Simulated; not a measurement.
BaO:
Space group Fm-3m (No. 225); a = b = c = 5.5440 Å, α = β = γ = 90.00°

| atom | site | symmetry | x | y | z |
|---|---|---|---|---|---|
| Ba | 4a | m-3m | 0.0000 | 0.0000 | 0.0000 |
| O | 4b | m-3m | 0.5000 | 0.5000 | 0.5000 |
(The calculation used a cell of 2 atoms; values per cell refer to that cell.)

Relaxed with r²SCAN. Plane-wave PAW r²SCAN gives a gap of 2.38 eV.

### Question
What gap does HSE06 give on the same cell (PAW)?

### Answer
3.32 eV, 0.95 eV more. The hybrid was solved on a coarser mesh and at special points; its gap is the smallest among all of these.

```
k  v1 r²SCAN  c1 r²SCAN  v1 HSE06  c1 HSE06
-  ---------  ---------  --------  --------
Γ      -0.47       4.18       ___       ___
X       0.00       2.38      0.00      3.32
L      -1.48       5.35       ___       ___
W      -0.22       4.92       ___       ___
K      -0.15       3.77       ___       ___
```

### Question
Top valence (v1) and lowest conduction level (c1) in eV from each method's valence maximum (which need not be a listed point): supply the withheld HSE06 values.

### Answer

- Γ, v1 HSE06: -0.49
- Γ, c1 HSE06: 4.92
- L, v1 HSE06: -1.58
- L, c1 HSE06: 6.39
- K, v1 HSE06: -0.16
- K, c1 HSE06: 4.75
- W, v1 HSE06: -0.22
- W, c1 HSE06: 5.95

Cost on shared cores: the r²SCAN run (SCF on a 9×9×9 mesh, then bands and DOS) around 9 core-seconds (rough), the HSE06 run (SCF on 6×6×6, then a few points) roughly 70 core-seconds; the tasks are unlike.

Symmetry was held in the r²SCAN relaxation; phonons on a q-mesh show no instability. Spin–orbit coupling is left out wherever it is not named.

Potentials: the later of the program's two PAW sets.
